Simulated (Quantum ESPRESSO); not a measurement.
**RbCaBr3: field gradients at the nuclei**

```yaml
crystal:
  lattice:
    - [5.73669, 0.00000, 0.00000]
    - [0.00000, 5.73669, 0.00000]
    - [0.00000, 0.00000, 5.73669]
  atoms:
    - { symbol: Rb, position: [0.50000, 0.50000, 0.50000] }
    - { symbol: Ca, position: [0.00000, 0.00000, 0.00000] }
    - { symbol: Br, position: [0.50000, 0.00000, 0.00000] }
    - { symbol: Br, position: [0.00000, 0.50000, 0.00000] }
    - { symbol: Br, position: [0.00000, 0.00000, 0.50000] }
```
Geometry: a computed entry of the Materials Project; it was not checked against measured cells. It is RbCaBr3 in Pm-3m; whether this form has been observed was not checked. Stability against distortions was not tested.

Principal values are ordered |Vxx| ≤ |Vyy| ≤ |Vzz|, η = (Vxx − Vyy)/Vzz, and C_Q = eQVzz/h is given by its size. Cores are frozen. Against all-electron runs on small test molecules, this scheme's |Vzz| missed by −5 % on Br.

Quadrupole moments taken as inputs (sizes, barn, from the tables of PySCF and pymatgen): ⁸⁵Rb 0.276, ⁴³Ca 0.0408, ⁷⁹Br 0.313.

Q: What do the calculations give at each independent site (field gradients by the PAW reconstruction of the field gradient on a scalar-relativistic PBE ground state (a modified build of Quantum ESPRESSO, JTH datasets), 20 Ha, k-mesh 4×4×4 through Γ)?

A: 
```json
[
 {"site": "Rb (atom 1)", "site symmetry": "m-3m", "Vzz (10²¹ V/m²)": "0", "η_Q": "–", "∣C_Q∣ (MHz)": "0 (⁸⁵Rb)"},
 {"site": "Ca (atom 2)", "site symmetry": "m-3m", "Vzz (10²¹ V/m²)": "0", "η_Q": "–", "∣C_Q∣ (MHz)": "0 (⁴³Ca)"},
 {"site": "Br (atoms 3, 4, 5)", "site symmetry": "4/mmm", "Vzz (10²¹ V/m²)": "9.11", "η_Q": "0.00", "∣C_Q∣ (MHz)": "69.0 (⁷⁹Br)"}
]
```
